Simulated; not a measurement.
Ti₂CClF:
```yaml
crystal:
  lattice:
    - [3.14729, 0.00000, 0.00000]
    - [-1.57365, 2.72564, 0.00000]
    - [0.00000, 0.00000, 37.00000]
  atoms:
    - { symbol: F, position: [0.00000, 0.00000, 0.43034] }
    - { symbol: Ti, position: [0.33333, 0.66667, 0.46353] }
    - { symbol: C, position: [0.66667, 0.33333, 0.49331] }
    - { symbol: Ti, position: [0.00000, 0.00000, 0.52365] }
    - { symbol: Cl, position: [0.33333, 0.66667, 0.56966] }
```
The layer is periodic in x and y and isolated along z.

In-plane strain on the PBE-relaxed layer, atoms relaxed; the unnamed program at the PBE level (PAW). Strained cells keep their symmetry and size, so buckling under compression is not allowed; words on stability below refer to the unstrained layer. The two faces of this Janus layer have different work functions; the one listed is for the Cl side, the lower of the two in the unstrained layer.

```
strain x / y (%)  ΔE (meV/atom)  tension xx (N/m)  tension yy (N/m)  thickness (Å)  work function (eV)
----------------  -------------  ----------------  ----------------  -------------  ------------------
-4 / -4                    43.3            -10.55            -10.55           5.31                4.31
-2 / -2                     [?]               [?]               [?]            [?]                 [?]
-1 / 0                      1.0             -1.83             -0.62           5.17                4.45
0 / 0                       0.0              0.00              0.00           5.15                4.48
1 / 0                       0.9              1.76              0.58           5.14                4.50
2 / 2                       [?]               [?]               [?]            [?]                 [?]
4 / 4                      38.1              8.23              8.23           5.03                4.68
```

Task: Some entries are withheld; supply them.

Result: 
- 2 / 2, ΔE (meV/atom): 9.9
- 2 / 2, tension xx (N/m): 4.45
- 2 / 2, tension yy (N/m): 4.45
- 2 / 2, thickness (Å): 5.09
- 2 / 2, work function (eV): 4.58
- -2 / -2, ΔE (meV/atom): 10.6
- -2 / -2, tension xx (N/m): -5.15
- -2 / -2, tension yy (N/m): -5.15
- -2 / -2, thickness (Å): 5.22
- -2 / -2, work function (eV): 4.38

Space group P3m1 (Janus MXene-type). The layer was typed in or built on a layer type; whether it exists free-standing was not checked. The PBE relaxation kept the symmetry of its start; its stability against distortions is not shown here. The run is not spin-polarised.

Potentials: the later of the program's two PAW sets.
